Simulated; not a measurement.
BiB (zinc blende), relaxed and computed with several functionals (plane waves, PAW).

| functional | a (Å) | gap (eV) | ΔH_f (eV/atom) | B₀ by P(V) fit (GPa) | K_Hill (GPa) | G_Hill (GPa) | highest Γ mode, no LO–TO term (cm⁻¹) | electron conductivity mass (mₑ) | Θ_D (K) |
|---|---|---|---|---|---|---|---|---|---|
| PBEsol | 5.455 | 0.45 | 0.79 | 81.3 | 81.8 | 64.1 | 531 | 0.034 | 321 |
| LDA | 5.410 | 0.58 | 0.80 | 87.0 | 87.1 | 67.2 | 540 | 0.17 | 328 |
| r²SCAN | 5.490 | 0.39 | 0.76 | 79.5 | 80.2 | 66.6 | 534 | 0.025 | 328 |
| PBE | 5.521 | 0.16 | 0.80 | 72.7 | 73.5 | 61.0 | 516 | 0.012 | 315 |

Constructed cells (a structure type filled with these elements, in neither database checked): BiB, zinc blende. All cells were relaxed under the symmetry of their starts (and spin orders); stability against distortions was not tested throughout. Scalar-relativistic: spin–orbit coupling is off unless named, which matters more the heavier the elements.

Potentials: the later of the program's two PAW sets.

The program is a plane-wave DFT code.

Formation energies count from the lowest solids of the elements computed at the same level, not from gases.
